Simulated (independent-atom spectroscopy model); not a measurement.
Calculated thin-foil intensities (RBEB ionisation, xraylib yields and rates) for an ideal detector. Only a fixed set of main lines is modelled (Kα, Kβ; from Sc Lℓ, Lη, Lα, Lβ1-4,6,15, Lγ1-3; from Gd Mα and Mβ, which are rough), and Siegbahn partners within 80 eV are merged at their weighted mean. Lines under 0.5 % are left out. Conditions: 300 keV beam, spectrum up to 20 keV.

Problem. Every element of the compound shows at least one peak. Which elements are present, and in what ratio?

```
energy (keV)  relative intensity
       1.037                 1.5
       1.068                0.57
       1.188                30.4
       1.219                12.8
       1.291                 1.7
       1.740                26.1
       1.836                0.72
       4.633                 4.0
       5.146                 1.2
       5.228               100.0
       5.722                44.0
       5.723                 6.6
       5.829                 9.9
       5.893                0.92
       6.090                16.5
       6.604                 7.4
       6.894                 3.9
       9.876                27.3
      10.980                 3.9
```

In this model the signal per atom, relative to the largest, is 1.00 for the peak at 1.188, 0.859 for the peak at 1.740, 0.988 for the peak at 5.228.

Solution. Nd₁₀Si₃Ge₃. Assignments: 1.037 Ge Lℓ, 1.068 Ge Lη, 1.188 Ge Lα1,2, 1.219 Ge Lβ1, 1.291 Ge Lβ3,4, 1.740 Si Kα1,2, 1.836 Si Kβ1,3, 4.633 Nd Lℓ, 5.146 Nd Lη, 5.228 Nd Lα1,2, 5.722 Nd Lβ1, 5.723 Nd Lβ4, 5.829 Nd Lβ3, 5.893 Nd Lβ6, 6.090 Nd Lβ2,15, 6.604 Nd Lγ1, 6.894 Nd Lγ2,3, 9.876 Ge Kα1,2, 10.980 Ge Kβ1,3. Intensity over signal per atom gives Ge 30.4/1.00 ≈ 30, Si 26.1/0.859 ≈ 30, Nd 100.0/0.988 ≈ 100, in the ratio 3 : 3 : 10.
